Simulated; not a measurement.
Monolayer V2O5 (P2_1/m in the vacuum cell, 14 atoms) under equal strain ε along x and y, atoms relaxed, DFT-r²SCAN+D4 with PAW potentials. Strained cells keep size and symmetry, so buckling is not allowed; words on stability below refer to the unstrained layer.

```json
[
 {"ε (%)": "-4", "tension xx (N/m)": "-8.31", "gap on the k-mesh (eV)": "2.09"},
 {"ε (%)": "-2", "tension xx (N/m)": "-4.38", "gap on the k-mesh (eV)": "2.04"},
 {"ε (%)": "0", "tension xx (N/m)": "0.01", "gap on the k-mesh (eV)": "1.93"},
 {"ε (%)": "2", "tension xx (N/m)": "?", "gap on the k-mesh (eV)": "?"},
 {"ε (%)": "4", "tension xx (N/m)": "7.01", "gap on the k-mesh (eV)": "1.75"}
]
```

**Question.** Fit the shown tensions and predict the withheld one.

**Answer.** A parabola gives σ = -0.16 + 192.9ε + (-323)ε² N/m, whose slope estimates C11 + C12. At ε = 0.02 that is 3.57 N/m. The run itself gave 3.92 N/m.

**Question.** Do the same for the gap, with a straight line.

**Answer.** E_g = 1.93 + (-4.39)ε eV gives 1.84 eV. The run gave 1.80 eV.

The layer was cut from a bulk entry of the Materials Project (measured or hypothetical); whether that bulk phase is the ambient one, and whether the layer has been isolated, was not checked. The cell was relaxed with r²SCAN+D4 under the symmetry of its start; whether a distortion lowers the energy is not shown. The workflow began spin-polarised and lost its moments. No Hubbard U is applied.

Potentials: the later of the program's two PAW sets.
